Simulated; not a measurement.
CdGaInO₄:
```xyz
7
Lattice="3.4009 0.0000 0.0000 -1.7004 2.9453 0.0000 0.0000 0.0000 41.0000" Properties=species:S:1:pos:R:3 pbc="T T F"
O      0.0000     0.0000    24.2602
Ga     0.0000     1.9635    17.1973
O      0.0000     1.9635    19.0599
Cd     1.7004     0.9818    23.6872
O      1.7004     0.9818    21.2049
In     0.0000     0.0000    20.2936
O      0.0000     0.0000    16.7398
```
The layer is periodic in x and y and isolated along z.

Relaxed with PBE.

**Question.** All from PBE (plane waves, PAW), unless another level is named. Give the highest zone-centre frequency.

**Answer.** 637 cm⁻¹.

**Question.** Next, the dynamical stability at Γ?

**Answer.** no clearly imaginary mode.

Space group P3m1 (InGaZnO4 single slab-type). The layer was typed in or built on a layer type; whether it exists free-standing was not checked. The cell was relaxed with PBE under the symmetry of its start. As this level gives no gap, phonon frequencies hold no LO–TO term and depend on the k-mesh and smearing (Fermi–Dirac, 0.1 eV here).

Potentials: the later of the program's two PAW sets.
